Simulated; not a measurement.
**TaSi₂ and its competing phases**

Method: DFT PBE, scalar-relativistic, plane waves, PAW. Settings: cutoff 420 eV, Γ-centred meshes spaced at most about 0.3 Å⁻¹, and about 0.25 Å⁻¹ or finer for metals (2π included), Gaussian smearing. No spin polarisation.

Energies over the elements count from the elements' standard structures at the same level, with no fitted energy shifts.

All energies are static (0 K, no zero-point motion). Spin–orbit coupling, which can matter for Ta, is left out.

The competitors are the elements and 4 reference phases of this chemical system (from databases or known types: Ta2Si, Ta3Si, Ta5Si3, TaSi2), relaxed at the same level; other known phases may be missing.

The candidate was reached from: Rb2Te type (Fm-3m).

```
CELL_PARAMETERS angstrom
0.00000 3.03003 3.03003
3.03003 0.00000 3.03003
3.03003 3.03003 0.00000
ATOMIC_POSITIONS crystal
Ta 0.00000 0.00000 0.00000
Si 0.25000 0.25000 0.25000
Si 0.75000 0.75000 0.75000
```

Problem. Where does it stand against these competitors?

Solution. Not the lowest form: another structure of the same formula lies lower. Its formation energy is 0.429 eV/atom. The lowest competing phase at this composition is this:

| phase | space group | source | share of atoms | ΔE_f (eV/atom) |
| --- | --- | --- | --- | --- |
| TaSi2 | P6_422 (No. 181) | COD | 1.0000 | -0.479 |

The candidate lies 0.91 eV/atom above this phase. The candidate matches no cell in the subsets of the Crystallography Open Database and the Materials Project at hand. The margin is far too high for a likely synthesis. It has the fluorite type.
